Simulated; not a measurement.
Input:

Input:
```yaml
crystal:
  lattice:
    - [5.7782428452, 0.0, 0.0]
    - [-2.8891214226, 5.0041050932, 0.0]
    - [0.0, 0.0, 4.4906167692]
  atoms:
    - { symbol: Ti, position: [0.0, 0.0, 0.0] }
    - { symbol: H, position: [0.3333333333, 0.6666666667, 0.0715512748] }
    - { symbol: H, position: [0.6666666667, 0.3333333333, 0.9284487252] }
    - { symbol: H, position: [0.2362593202, 0.4725186405, 0.384250307] }
    - { symbol: H, position: [0.7637406798, 0.5274813595, 0.615749693] }
    - { symbol: H, position: [0.5274813595, 0.7637406798, 0.384250307] }
    - { symbol: H, position: [0.4725186405, 0.2362593202, 0.615749693] }
    - { symbol: H, position: [0.2362593202, 0.7637406798, 0.384250307] }
    - { symbol: H, position: [0.7637406798, 0.2362593202, 0.615749693] }
    - { symbol: N, position: [0.3333333333, 0.6666666667, 0.3021753934] }
    - { symbol: N, position: [0.6666666667, 0.3333333333, 0.6978246066] }
    - { symbol: F, position: [0.1528192069, 0.8471807931, 0.765693821] }
    - { symbol: F, position: [0.8471807931, 0.1528192069, 0.234306179] }
    - { symbol: F, position: [0.1528192069, 0.3056384139, 0.765693821] }
    - { symbol: F, position: [0.8471807931, 0.6943615861, 0.234306179] }
    - { symbol: F, position: [0.6943615861, 0.8471807931, 0.765693821] }
    - { symbol: F, position: [0.3056384139, 0.1528192069, 0.234306179] }
kpoints:
  mp_grid: { grid: [6, 6, 6] }
  band_path:
    path:
      - [[0.0, 0.0, 0.0], [0.5, 0.0, 0.0], [0.3333333333, 0.3333333333, 0.0], [0.0, 0.0, 0.0], [0.0, 0.0, 0.5], [0.5, 0.0, 0.5], [0.3333333333, 0.3333333333, 0.5], [0.0, 0.0, 0.5]]  # Γ-M-K-Γ-A-L-H-A
      - [[0.5, 0.0, 0.5], [0.5, 0.0, 0.0]]  # L-M
      - [[0.3333333333, 0.3333333333, 0.5], [0.3333333333, 0.3333333333, 0.0]]  # H-K
      - [VBM, CBM]
    npoints: 7
basis: { xc_grid: 2 }
hamiltonian:
  xc: lda
  pseudopotentials: { kind: paw }
scf:
  n_extra_bands: 34
  convergence: { dr2_threshold: 0.0000000001 }
  occupations: { method: fixed }
checkpoint: { write: static.run }
output:
  forces: true
  stress: true
  eigenvalues: true
  cutoff_correction: 700 eV
  dos:
    e_range: [-15.0, 12.0]
    de: 0.05
    nscf_kmesh: { grid: [9, 9, 9] }
    projected: { site_lists: { cell: [F, H, N, Ti] } }
```

Output (shortened):

```
Pseudopotential: Ti, paw, valence charge 12
Pseudopotential: H, paw, valence charge 1
Pseudopotential: N, paw, valence charge 5
Pseudopotential: F, paw, valence charge 7
Functional definition: SPW92
Crystal: 17 atoms, lattice volume = 129.846 Å³
Basis set: ecut = 420 eV, 2571 PW (Γ), exchange–correlation on 80×80×64 points (8 copies of the dense FFT grid, shifted against one another)
Bands: 70, of which v1, the nominal top of the filled ones, is band 36 counted from 1 (35 counted from 0)
Symmetry: 12 space group operations
Space group: P-3m1 (ITA 164), of the structure as read, at distance tolerance 5.1e-5 Å
k-points: 34 of 216
SCF iter   1: F=—  HF=-8098.024027 eV  |F-HF|=—  |Δ(HF+E_count)|=         —  Δρ=1.85e-2  dr2=3.04e-1  ethr=1.77e-3  ⟨swp⟩=4.0  Hψ=8492  notcnv=0  defer=1009
preconditioner: auto → Resta (q_TF=auto, 2.473 Å⁻¹)
SCF iter   2: F=—  HF=-8097.953759 eV  |F-HF|=—  |Δ(HF+E_count)|=   7.03e-2  Δρ=8.36e-3  dr2=6.86e-2  ethr=4.22e-4  ⟨swp⟩=2.3  Hψ=3524  notcnv=0  defer=1054
SCF iter   3: F=—  HF=-8097.940284 eV  |F-HF|=—  |Δ(HF+E_count)|=   1.35e-2  Δρ=3.22e-3  dr2=9.53e-3  ethr=9.53e-5  ⟨swp⟩=2.0  Hψ=2120  notcnv=0  defer=1054
SCF iter   4: F=—  HF=-8097.938304 eV  |F-HF|=—  |Δ(HF+E_count)|=   1.98e-3  Δρ=1.24e-3  dr2=1.29e-3  ethr=1.32e-5  ⟨swp⟩=2.7  Hψ=2093  notcnv=0  defer=1082
SCF iter   5: F=—  HF=-8097.938020 eV  |F-HF|=—  |Δ(HF+E_count)|=   2.84e-4  Δρ=1.69e-4  dr2=3.83e-5  ethr=1.80e-6  ⟨swp⟩=2.8  Hψ=2318  notcnv=0  defer=1035
SCF iter   6: F=—  HF=-8097.938024 eV  |F-HF|=—  |Δ(HF+E_count)|=   3.77e-6  Δρ=4.97e-5  dr2=2.41e-6  ethr=5.32e-8  ⟨swp⟩=2.5  Hψ=2432  notcnv=0  defer=972
SCF iter   7: F=—  HF=-8097.938022 eV  |F-HF|=—  |Δ(HF+E_count)|=   1.63e-6  Δρ=1.24e-5  dr2=1.25e-7  ethr=3.35e-9  ⟨swp⟩=2.1  Hψ=2778  notcnv=0  defer=972
SCF iter   8: F=—  HF=-8097.938022 eV  |F-HF|=—  |Δ(HF+E_count)|=   8.40e-9  Δρ=2.00e-6  dr2=3.24e-9  ethr=1.74e-10  ⟨swp⟩=2.0  Hψ=2396  notcnv=0  defer=972
SCF iter   9: F=-8097.938022 eV  HF=-8097.938022 eV  |F-HF|=2.18e-11  |Δ(HF+E_count)|=   1.51e-9  Δρ=2.34e-7  dr2=4.92e-11  ethr=1.00e-12  ⟨swp⟩=13.9  Hψ=17479  notcnv=0
SCF 1 converged in 9 iterations: F = -8097.938022 eV  dr2 = 4.92e-11
NSCF: frozen V_eff on 34 k-points
NSCF: frozen V_eff on 34 k-points
NSCF: frozen V_eff on 34 k-points
NSCF: frozen V_eff on 34 k-points
NSCF: frozen V_eff on 23 k-points
NSCF: frozen V_eff on 21 k-points
NSCF: frozen V_eff on 8 k-points
NSCF: frozen V_eff on 4 k-points
NSCF: frozen V_eff on 74 k-points
NSCF: frozen V_eff on 88 k-points
SCF converged after 9 iterations
Free energy (F): -8097.938022 eV
Harris-Foulkes:  -8097.938022 eV  (|F-HF|=2.18e-11)
Internal energy: -8097.938022 eV  (E = F + TS)
E sigma→0 (E₀):  -8097.938022 eV
Estimated correction to a cutoff of 700 eV: -0.092405 eV
Fermi energy:    0.233548 eV
--- Per-component energies (eV) ---
  E_band       = -670.413160
  E_kinetic    = 1873.585565
  E_local      = -6017.017334  (includes V_loc(G=0)·N_el)
  E_nonlocal   = 567.214560
  E_hartree    = 2244.637543
  E_xc         = -751.214242
  E_vxc        = -967.810513  (∫ρ·V_xc dr)
  E_paw        = -2362.699589  (= ΣΔE_a)
  E_vpaw       = -615.663850  (= ΣTr[D̂ρ^β])
  E_aug_tail   = 0.003278  (compensation charges beyond the density's cutoff)
  E_ewald      = -3653.613353
  E_core_change = 1.165549  (= ΣΔE_core)
  E_smearing   =  0.000000  (= −TS)
  E_closure    =  0.000000  (closes the sum)
  Σ components = -8097.938022   (vs F -8097.938022, Δ=0.00e0)
  [band-id]    e_kinetic+e_local+e_nonlocal+2·e_hartree+e_vxc+e_vpaw+e_augmentation_tail = -670.413206   (vs E_band -670.413160, Δ=-4.59e-5)
--- Forces (eV/Å), atoms counted from 1 ---
  atom   1  Ti     0.00000000     0.00000000     0.00000000
  atom   2  H      0.00000000     0.00000000    -0.00055139
  atom   3  H      0.00000000     0.00000000     0.00055139
  atom   4  H      0.00000000    -0.00008881     0.00007697
  atom   5  H      0.00000000     0.00008881    -0.00007697
  atom   6  H      0.00007692     0.00004441     0.00007697
  atom   7  H     -0.00007692    -0.00004441    -0.00007697
  atom   8  H     -0.00007692     0.00004441     0.00007697
  atom   9  H      0.00007692    -0.00004441    -0.00007697
  atom  10  N      0.00000000     0.00000000     0.00115686
  atom  11  N      0.00000000     0.00000000    -0.00115686
  atom  12  F      0.00002960    -0.00001709    -0.00043849
  atom  13  F     -0.00002960     0.00001709     0.00043849
  atom  14  F      0.00000000     0.00003418    -0.00043849
  atom  15  F      0.00000000    -0.00003418     0.00043849
  atom  16  F     -0.00002960    -0.00001709    -0.00043849
  atom  17  F      0.00002960     0.00001709     0.00043849
  max |Σ_I F_I| component: 5.37e-18 eV/Å
--- Stress (GPa, compression-positive) ---
       -0.012526       0.000000       0.000000
        0.000000      -0.012526       0.000000
        0.000000       0.000000      -0.008587
  P = ⅓ Tr σ = -0.0112 GPa (-0.112 kbar)
--- Band table (eV; the first three rows and the last of 34) ---
  k-point 0: bands = ["-54.1335", "-30.8597", "-30.8597", "-30.8373", "-19.6857", "-19.0824", "-19.0824", "-18.7852", "-18.7852", "-18.6623", "-14.5303", "-14.4973", "-4.8606", "-4.8537", "-4.8537", "-4.3065", "-4.3065", "-4.1920", "-2.5014", "-2.2400", …
  k-point 1: bands = ["-54.1335", "-30.8594", "-30.8594", "-30.8386", "-19.6332", "-19.1134", "-19.1134", "-18.7519", "-18.7519", "-18.7152", "-14.5399", "-14.4958", "-4.8438", "-4.8438", "-4.7908", "-4.4199", "-4.4199", "-4.3221", "-2.2971", "-2.2277", …
  k-point 2: bands = ["-54.1334", "-30.8589", "-30.8589", "-30.8411", "-19.5032", "-19.1626", "-19.1626", "-18.8466", "-18.6983", "-18.6983", "-14.5535", "-14.4982", "-4.8158", "-4.8158", "-4.6755", "-4.6254", "-4.6254", "-4.5211", "-2.3069", "-2.3069", …
  k-point 33: bands = ["-54.1334", "-30.8588", "-30.8588", "-30.8422", "-19.3401", "-19.2251", "-19.2251", "-18.8405", "-18.7116", "-18.7116", "-14.5716", "-14.5716", "-4.7957", "-4.7957", "-4.5511", "-4.4232", "-4.4232", "-4.1420", "-2.2857", "-2.2857", …
```

Cost: roughly 2.0 core-minutes on shared cores.

The first step of the workflow began from a Materials Project structure, measured or hypothetical; the Crystallography Open Database files this formula in space group No. 164, but the cells were not matched. Whether it is the stable phase at ambient conditions was not checked. Symmetry was held in the LDA relaxation. At this level the phase is dynamically unstable (imaginary phonons). No spin polarisation was allowed. The crystal is (NH₄)₂TiF₆, a hydrogen-bonded salt of NH₄⁺ and TiF₆²⁻ ions, computed without a dispersion correction.

Potentials: the later of the program's two PAW sets.

The program is a plane-wave DFT code.
